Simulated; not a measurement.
Bi2TeO2 in space group P-3m1 (No. 164; Bi on 2d, Te on 1b, O on 2d), plane-wave PAW PBE, all energies at zero smearing, with the estimated change up to a 700 eV cutoff added, with one set of potentials and settings (totals compare only within such a set). Cell of 5 atoms (2 Bi, 1 Te, 2 O): -32906.996 eV.

| element | reference phase | E (eV/atom) |
|---|---|---|
| Bi | R-3m, 2 atoms in the cell | -12396.5536 |
| Te | P3_221, 3 atoms in the cell | -6979.9590 |
| O | C2/m, 4 atoms in the cell, spin-polarised | -565.0000 |

Formation energy per atom, worked out: (-32906.996 − 2×(-12396.5536) − 1×(-6979.9590) − 2×(-565.0000))/5 = -0.786 eV/atom (-76 kJ per mol of atoms), at 0 K, without zero-point energy or fitted corrections.

The start of the workflow was typed in or built on a structure type; neither database checked (COD, Materials Project) lists it. Whether it is the stable phase at ambient conditions was not checked. Symmetry was held in the PBE relaxation; its stability against distortions is not shown here. The volume moved by 26 % from the start of the relaxation. The references are the lowest solids computed at this level, not always the standard phases (solids in place of the gases). Scalar-relativistic: spin–orbit coupling is off unless named, which matters more the heavier the elements.

Potentials: the later of the program's two PAW sets.
